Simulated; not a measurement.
This guess for Mo2Ru is about to be relaxed.

```
CELL_PARAMETERS angstrom
-1.42736 1.42736 6.05577
1.42736 -1.42736 6.05577
1.42736 1.42736 -6.05577
ATOMIC_POSITIONS crystal
Mo 0.83333 0.83333 0.00000
Mo 0.16667 0.16667 0.00000
Ru 0.50000 0.50000 0.00000
```

Computed with DFT PBE, scalar-relativistic, plane waves, PAW. Cutoff 420 eV, Gaussian smearing, Γ-centred meshes. Cell and atoms relax first on a coarse mesh and then on a finer one. In between, the cell is made exact in the group found at 0.06 Å. In metals the finer mesh still leaves noise of several meV/atom or more. The steps can't lower the symmetry of their start. No spin polarisation in the relaxation; trial moments died out in a coarse test.

A guess keeps its type if space group and coordination stay and the shape of the cell changes little (axis ratios within about 15 %, angles within 6°); the volume may change.

Q: Does this structure survive the relaxation?

A: It keeps its type. The symmetry stays I4/mmm (No. 139). The volume per atom shrinks by 7.4 %, from 16.5 to 15.2 Å³. The shortest distance goes from 2.85 Å (Mo–Ru, Mo–Mo and Ru–Ru) to 2.73 Å (Mo–Ru). The ratio c/a of the conventional cell changes by a factor of 1.04. Counting neighbours within 15 % of an atom's shortest distance, the start has Mo 12, Ru 12 and the end Mo 12, Ru 12.

The last run used a 24×24×24 mesh for its 3-atom cell and Gaussian smearing of 0.10 eV. Symmetry constrained the relaxation, so the result can be a saddle point.

Wall times with 3 atoms in the input, where recorded: PBE single point (2 runs), 7.1 to 25 s each; PBE cell relaxation (2 runs), 41 s to 9.6 min each. They ran on one thread of Arm Neoverse N1. Launch command: `dft run input.yaml --threads 1 --pin off --max-ram 2560MiB --backend cpu --events-out ev --progress --plain --runs-dir out`. This isn't a like-for-like benchmark. The hosts were shared, so the times are rough. The program was a development build.
